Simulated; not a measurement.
SiNF:
```
SiNF
1.0
    2.88227     0.00000     0.00000
    0.00000     4.78704     0.00000
    0.00000     0.00000     4.81069
Si N F
2 2 2
Direct
  0.00000   0.38750   0.99137
  0.50000   0.61250   0.49137
  0.50000   0.48252   0.82399
  0.00000   0.51748   0.32399
  0.00000   0.05720   0.01797
  0.50000   0.94280   0.51797
```

Relaxed with LDA.

**Question.** Decompose the optical modes at the zone centre into irreducible representations, and say which are infrared and Raman allowed.

**Answer.** Point group mm2: Γ_opt = 5A1 + 3A2 + 2B1 + 5B2. Infrared: A1, B1, B2. Raman: A1, A2, B1, B2.

**Question.** Assign frequencies (DFPT, DFT-LDA with PAW potentials; without the LO–TO term).

**Answer.** A1 132, A2 164, B1 215, B2 247, A1 319, A2 342, A1 432, B2 514, B2 701, B2 852, A1 906, B1 907, A2 914, A1 954, B2 1018 cm⁻¹.

Subscripts of B labels follow the axes of the standard setting.

Space group Pmn2_1. The start of the workflow was typed in or built on a structure type; neither database checked (COD, Materials Project) lists it. Whether it is the stable phase at ambient conditions was not checked. The cell was relaxed with LDA under the symmetry of its start; whether a distortion lowers the energy is not shown. The volume moved by -42 % from the start of the relaxation. A crystal of weakly bound layers computed without a dispersion correction: the cell and the soft elastic constants depend strongly on that.

Potentials: the earlier of the program's two PAW sets. The files were generated under PBE; for other functionals the program regenerates the frozen cores, and for LDA and PBEsol the local potential too.
